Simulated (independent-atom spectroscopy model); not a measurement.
**X-ray fluorescence of Y₂B₆Rh₉**

Material: Y₂B₆Rh₉, density 8.467 g/cm³ (from a DFT-relaxed cell). Calculated with the Sherman equation for a thick sample under monochromatic light: primary fluorescence only, ideal detector. Only a fixed set of main lines is modelled (Kα, Kβ; from Sc Lℓ, Lη, Lα, Lβ1-4,6,15, Lγ1-3; from Gd Mα and Mβ, which are rough), and Siegbahn partners within 80 eV are merged at their weighted mean. Lines under 1 keV or 0.3 % are left out.

Input settings:

```yaml
task: "xrf"
elements: ["Y", "B", "Rh"]
counts: [2, 6, 9]
density: 8.467   # g/cm^3
photon_energy: 17.479   # keV
incidence_angle: 90   # deg
take_off_angle: 30   # deg
```

Conditions: 17.479 keV photons, incidence 90°, take-off 30° from the surface.

```
energy (keV)  assignment  relative intensity  depth (μm)
       2.696    Rh Lα1,2                0.30        0.73
      14.933     Y Kα1,2               100.0          12
      16.734     Y Kβ1,3                19.5          15
      17.013       Y Kβ2                 2.7          15
```

The depth is the 1/e sampling depth of each line in this geometry.

No peak is listed for B: its lines are not excited, lie outside the range or fall under the cut.
